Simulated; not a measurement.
Starting cell, LiTaO$_{3}$ (LiNbO3 type, space group R3c):

```
LiTaO3
1.0
    2.59549     1.49851     4.63811
   -2.59549     1.49851     4.63811
    0.00000    -2.99701     4.63811
Li Ta O
2 2 6
Direct
  0.70591   0.70591   0.70591
  0.20591   0.20591   0.20591
  0.98792   0.98792   0.98792
  0.48792   0.48792   0.48792
  0.62570   0.86899   0.26119
  0.86899   0.26119   0.62570
  0.26119   0.62570   0.86899
  0.76119   0.36899   0.12570
  0.36899   0.12570   0.76119
  0.12570   0.76119   0.36899
```

A phonon eigenvector at Γ is frozen into this cell: atom i moves by Q times the vector below, so Q is the largest atomic displacement, in Å. The cell is held.

```
atom       x       y       z
----  ------  ------  ------
Li1    0.000   0.000   1.000
Li2    0.000   0.000   1.000
Ta3    0.000   0.000   0.212
Ta4    0.000   0.000   0.212
O5     0.048   0.258  -0.944
O6     0.199  -0.170  -0.944
O7    -0.247  -0.088  -0.944
O8    -0.199  -0.170  -0.944
O9    -0.048   0.258  -0.944
O10    0.247  -0.088  -0.944
```

Level of theory: PBE (plane waves to 420 eV, PAW, scalar-relativistic). k mesh 8×8×8 (Γ-centred), Fermi-Dirac smearing 0.05 eV. LiTaO3 is run without spin polarisation. LiTaO3 was relaxed with its symmetry unable to fall. Spin-orbit coupling is left out, though Ta is heavy. The PAW data are the program's earlier set.

```json
[
 {"Q (Å)": "-0.280", "−dE/dQ from forces (eV/Å)": "10.628"},
 {"Q (Å)": "-0.233", "−dE/dQ from forces (eV/Å)": "8.121"},
 {"Q (Å)": "-0.187", "−dE/dQ from forces (eV/Å)": "5.892"},
 {"Q (Å)": "-0.140", "−dE/dQ from forces (eV/Å)": "3.952"},
 {"Q (Å)": "-0.093", "−dE/dQ from forces (eV/Å)": "2.312"},
 {"Q (Å)": "-0.047", "−dE/dQ from forces (eV/Å)": "0.989"},
 {"Q (Å)": "0.000", "−dE/dQ from forces (eV/Å)": "-0.003"},
 {"Q (Å)": "0.047", "−dE/dQ from forces (eV/Å)": "-0.658"},
 {"Q (Å)": "0.093", "−dE/dQ from forces (eV/Å)": "-0.992"},
 {"Q (Å)": "0.140", "−dE/dQ from forces (eV/Å)": "-1.062"},
 {"Q (Å)": "0.187", "−dE/dQ from forces (eV/Å)": "-0.973"},
 {"Q (Å)": "0.233", "−dE/dQ from forces (eV/Å)": "-0.858"},
 {"Q (Å)": "0.280", "−dE/dQ from forces (eV/Å)": "-0.841"}
]
```

What harmonic wavenumber does the curvature at Q = 0 give?

198 cm⁻¹. E″ = 17.62 eV/Å², M = Σ mᵢ|uᵢ|² = 122.4 u, ν̃ = 521.5·√(|E″|/M).

(A displaced cell: forces are minus the slopes of the energy, force constants its curvatures, and phonons follow from these.)
